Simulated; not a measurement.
Question: Monolayer Zr₂F₂N (M2XT2 MXene (fcc sites)-type, P-3m1 in the vacuum cell, 5 atoms) is relaxed with the unnamed program at the r²SCAN+D4 level (PAW). What in-plane lattice and thickness result?

Answer: a = 3.281 Å; 4.94 Å between the outermost nuclei.

Electronic character: metallic. Work function: 3.41 eV. Gap with spin–orbit coupling: none. Bader charges: F -0.83, Zr +1.84, N -2.03 e.

The layer was typed in or built on a layer type; whether it exists free-standing was not checked. The cell was relaxed with r²SCAN+D4 under the symmetry of its start; whether a distortion lowers the energy is not shown. The workflow began spin-polarised and lost its moments. Scalar-relativistic: spin–orbit coupling is off unless named, which matters more the heavier the elements.

Potentials: the later of the program's two PAW sets.
